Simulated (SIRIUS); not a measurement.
SIRIUS run on InAs (F-43m, 8 atoms in the cell; from Materials Project mp-20305, changed as shown): self-consistent single point.

Computed with PBE, GBRV PBE ultrasoft pseudopotentials (plane waves; SIRIUS 7.12.0).

The change in words: lattice scaled by 1.02. Reference geometry (F-43m):
```
InAs
1.0
    6.10712     0.00000     0.00000
    0.00000     6.10712     0.00000
    0.00000     0.00000     6.10712
In As
4 4
Direct
  0.25000   0.25000   0.25000
  0.25000   0.75000   0.75000
  0.75000   0.25000   0.75000
  0.75000   0.75000   0.25000
  0.00000   0.00000   0.00000
  0.00000   0.50000   0.50000
  0.50000   0.00000   0.50000
  0.50000   0.50000   0.00000
```

Reference input (self-consistent single point, DFT, PBE, plane waves, GBRV PBE ultrasoft pseudopotentials): parameters.ngridk = 4 4 4; parameters.xc_functionals = [XC_GGA_X_PBE, XC_GGA_C_PBE]; parameters.gk_cutoff = 6.325 1/bohr; parameters.pw_cutoff = 14.143 1/bohr; parameters.smearing = fermi_dirac; parameters.smearing_width = 0.00367493 Ha; potentials = GBRV PBE ultrasoft pseudopotentials; parameters.electronic_structure_method = pseudopotential; parameters.num_bands = 43; parameters.num_mag_dims = 0; parameters.num_dft_iter = 100; parameters.energy_tol = 1e-07 Ha. This run's input differs from it in these lines:

```diff
@@ -32,5 +32,5 @@
     "lattice_vectors": [
-      [11.5407842102, 0.0, 0.0],
-      [0.0, 11.5407842102, 0.0],
-      [0.0, 0.0, 11.5407842102]
+      [11.7715991385, 0.0, 0.0],
+      [0.0, 11.7715991385, 0.0],
+      [0.0, 0.0, 11.7715991385]
     ],
@@ -44,6 +44,6 @@
       "In": [
-        [2.8851960526, 2.8851960526, 2.8851960526],
-        [2.8851960526, 8.6555881577, 8.6555881577],
-        [8.6555881577, 2.8851960526, 8.6555881577],
-        [8.6555881577, 8.6555881577, 2.8851960526]
+        [2.9428997846, 2.9428997846, 2.9428997846],
+        [2.9428997846, 8.8286993539, 8.8286993539],
+        [8.8286993539, 2.9428997846, 8.8286993539],
+        [8.8286993539, 8.8286993539, 2.9428997846]
       ],
@@ -51,5 +51,5 @@
         [0.0, 0.0, 0.0],
-        [0.0, 5.7703921051, 5.7703921051],
-        [5.7703921051, 0.0, 5.7703921051],
-        [5.7703921051, 5.7703921051, 0.0]
+        [0.0, 5.8857995693, 5.8857995693],
+        [5.8857995693, 0.0, 5.8857995693],
+        [5.8857995693, 5.8857995693, 0.0]
       ]
```

Output (repeated stretches shortened):

```
[find] density tolerance         : 1e-06
[find] total energy tolerance    : 1e-07
[find] iter_solver_tol (initial) : 0.01
[find] iter_solver_tol (target)  : 1e-13
[find] num_dft_iter              : 100
Charges and magnetic moments
--------------------------------------------------------------------------------
total charge          : 72.000000
[find] | SCF iteration   0 out of 100|
[diagonalize] iterative solver tolerance (occupied, empty): 0.01 0.01
[diagonalize] average number of iterations: 2.9
[find] Charges and magnetic moments
[find] total charge          : 72.000000
[find] Energy
   [... lines left out ...]

[find] Charges and magnetic moments
[find] total charge          : 72.000000
[find] Energy
[find] smearing (-TS)                 :      -0.00041186
[find] Total energy                   :    -347.57180406 (Ha),    -695.14360811 (Ry)
[find] Free energy (E-TS)             :    -347.57221591 (Ha),    -695.14443182 (Ry)
[find] band gap (eV)                  :       0.00000000
[find] Efermi                         :       0.21109073
[find] iteration : 12, RMS (target) : 8.2425e-07 (1.0000e-06) , energy difference (target) : -6.1613e-10 (1.0000e-07)
[find] bands are converged : true
[find] iterative solver converged : true
[find] converged after 13 SCF iterations!
[find] Charges and magnetic moments
[find] total charge          : 72.000000
[find] Energy
[find] smearing (-TS)                 :      -0.00041186
[find] Total energy                   :    -347.57180406 (Ha),    -695.14360811 (Ry)
[find] Free energy (E-TS)             :    -347.57221591 (Ha),    -695.14443182 (Ry)
[find] band gap (eV)                  :       0.00000000
[find] Efermi                         :       0.21109073
[ground_state] === stress tensor components [kbar] ===
[ground_state] === stress_total ===
[ground_state]    13.462718    0.000000   -0.000000
[ground_state]     0.000000   13.462718   -0.000000
[ground_state]    -0.000000   -0.000000   13.462718
[ground_state] ==== total Forces in Ha/bohr =====
[ground_state] atom:    0, force:      -0.0000000     -0.0000000     -0.0000000
   [... zero for the other atoms too ...]
```

The run converged in 13 iterations. SIRIUS prints the stress tensor with tension positive. Against the reference run the free energy falls by 6.6 meV/atom and the pressure goes from 1.69 to -1.35 GPa.

The structure comes from a collection of computed structures, made at another level of theory; the collection holds predicted forms beside known ones. No clean gap shows at this smearing width and mesh (spacing up to 0.25 Å⁻¹); the mesh is coarse for partly filled bands, so the values carry mesh errors. Semi-local functionals can close small gaps.

Cost on one core: very roughly 90 core-seconds.
